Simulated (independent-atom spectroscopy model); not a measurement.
X-ray reflectivity of AlAs / CuO / AlN / MgO

Calculated: specular X-ray reflectivity by Parratt recursion with Névot-Croce roughness and Henke factors; no beam divergence or background; θ is the grazing angle of incidence, not 2θ. Photon energy 8047.8 eV; layers from the top.

```
layer  density (g/cm³)  thickness (nm)  roughness of its top (nm)
 AlAs             3.67            7.47                       0.64
  CuO             5.95            54.6                        0.2
  AlN             3.24            3.05                       0.76
  MgO             3.58       substrate                       0.43
```

| θ (°) | log₁₀ R |
| --- | --- |
| 0.07 | -0.01 |
| 0.09 | -0.01 |
| 0.11 | -0.01 |
| 0.13 | -0.01 |
| 0.15 | -0.02 |
| 0.17 | -0.02 |
| 0.19 | -0.02 |
| 0.21 | -0.03 |
| 0.23 | -0.03 |
| 0.25 | -0.04 |
| 0.27 | -0.05 |
| 0.29 | -0.06 |
| 0.31 | -0.09 |
| 0.33 | -0.23 |
| 0.35 | -0.84 |
| 0.37 | -2.18 |
| 0.39 | -1.76 |
| 0.41 | -2.03 |
| 0.43 | -2.46 |
| 0.45 | -1.72 |
| 0.47 | -2.64 |
| 0.49 | -1.94 |
| 0.51 | -1.77 |
| 0.53 | -2.63 |
| 0.55 | -1.93 |
| 0.57 | -1.87 |
| 0.59 | -2.58 |
| 0.61 | -2.11 |
| 0.63 | -2.01 |
| 0.65 | -2.62 |
| 0.67 | -2.43 |
| 0.69 | -2.20 |
| 0.71 | -2.67 |
| 0.73 | -2.96 |
| 0.75 | -2.50 |
| 0.77 | -2.78 |
| 0.79 | -3.81 |
| 0.81 | -3.00 |
| 0.83 | -3.04 |
| 0.85 | -4.19 |

The reflectivity stays below one half from 0.35° on. Away from its ends the grid shows 8 minima deeper than 0.02 in log₁₀ R, and log₁₀ R is -4.2 at 0.85°. Above the critical angle this step would barely resolve the fastest fringes.
